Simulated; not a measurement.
MnAu2:
```yaml
crystal:
  lattice:
    - [-1.66999, 1.66999, 4.30285]
    - [1.66999, -1.66999, 4.30285]
    - [1.66999, 1.66999, -4.30285]
  atoms:
    - { symbol: Mn, position: [0.00000, 0.00000, 0.00000] }
    - { symbol: Au, position: [0.66089, 0.66089, 0.00000] }
    - { symbol: Au, position: [0.33911, 0.33911, 0.00000] }
```

Relaxed with PBEsol. The run started spin-polarised and ended ferromagnetic. Special points in fractions of this cell's reciprocal vectors: Γ (0.000, 0.000, 0.000); X (0.000, 0.000, 0.500); P (0.250, 0.250, 0.250); N (0.000, 0.500, 0.000); M (0.500, 0.500, -0.500); S (0.288, 0.712, -0.288); S0 (-0.288, 0.288, 0.288); R (-0.075, 0.075, 0.500); G (0.500, 0.500, -0.075).

**Question.** List the band energies nearest the Fermi level at these points for the unnamed program at the PBEsol level (PAW).

**Answer.** In eV from the Fermi level; about four levels below and three above (degenerate sets whole), none deeper than 8.9 eV; points with the same levels are listed once.

| k | below | above |
|---|---|---|
| Γ ↑ | -2.45 -2.45 -2.00 -1.61 | 2.33 2.62 9.34 9.34 |
| X ↑ | -2.00 -1.90 -1.48 -1.27 | 2.17 2.88 3.72 |
| P ↑ | -2.94 -2.94 -1.90 -1.86 | 1.03 1.03 2.16 |
| N ↑ | -1.57 -1.31 -1.15 -0.46 | 4.57 10.79 11.49 |
| M ↑ | -1.60 -1.49 -1.49 -1.17 | 4.90 4.90 9.75 |
| S ↑ | -1.61 -1.59 -1.47 -1.31 | 7.48 8.59 10.20 |
| R ↑ | -2.04 -1.99 -1.28 -0.72 | 1.67 1.72 3.44 |
| Γ ↓ | -4.19 -4.19 -2.90 -0.80 | 0.80 0.80 0.97 |
| X ↓ | -2.97 -2.04 -1.27 -1.02 | 1.26 1.31 2.09 |
| P ↓ | -3.02 -2.00 -1.14 -1.14 | 1.13 2.09 2.39 2.39 |
| N ↓ | -2.72 -2.70 -2.09 -0.23 | 0.59 1.25 1.35 |
| M ↓ | -3.34 -3.25 -3.25 -2.29 | 0.76 1.53 1.53 |
| S ↓ | -2.65 -2.60 -2.40 -1.92 | 1.05 1.18 1.20 |
| R ↓ | -3.02 -2.13 -1.46 -0.75 | 1.26 1.33 2.13 |

Space group I4/mmm (MoSi2 or CaC2 type). The workflow started from a Materials Project entry (that database holds measured and hypothetical structures alike); the Crystallography Open Database files this formula in space group No. 139, but the cells were not matched. Its standing as an ambient phase is unchecked. The PBEsol relaxation kept the symmetry of its start; whether a distortion lowers the energy is not shown. Magnetic state: ferromagnetic, chosen from 3 collinear starts compared on coarse meshes (ties went to the first, and starts can fall back to one state), not a proven ground state. Scalar-relativistic: spin–orbit coupling is off unless named, which matters more the heavier the elements.

Potentials: the later of the program's two PAW sets.
